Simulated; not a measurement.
La₂TaReN₆ in space group Fm-3m (No. 225; La on 8c, Ta on 4b, Re on 4a, N on 24e) at seven volumes, PBE in a plane-wave PAW code, atoms relaxed at each with the cubic cell held fixed. The compound is hypothetical. One row is withheld.

| V (Å³/atom) | P (GPa) |
|---|---|
| 11.861 | 26.89 |
| 12.252 | 16.52 |
| 12.643 | 7.68 |
| 13.034 | 0.16 |
| 13.425 | -6.27 |
| 13.816 | -11.74 |
| 14.207 | ? |

### Question
Fit the shown pressures and predict the withheld one.

### Answer
P = (3/2)B₀(x^(7/2) − x^(5/2))[1 + (3/4)(B′ − 4)(x − 1)] with x = (V₀/V)^(2/3). Least squares on the six rows gives V₀ = 13.043 Å³/atom, B₀ = 231 GPa, B′ = 4.30. At V = 14.207, x = 0.9446 and P = -16.44 GPa. The run itself gave -16.39 GPa.

The start of the workflow was typed in or built on a structure type; neither database checked (COD, Materials Project) lists it. Whether it is the stable phase at ambient conditions was not checked. The cell at 13.034 Å³/atom, from which the others were scaled, keeps a stress of 0.16 GPa. Symmetry was held in the PBE relaxation; whether a distortion lowers the energy is not shown. The workflow began spin-polarised and lost its moments. Spin–orbit coupling is left out wherever it is not named.

Potentials: the later of the program's two PAW sets.
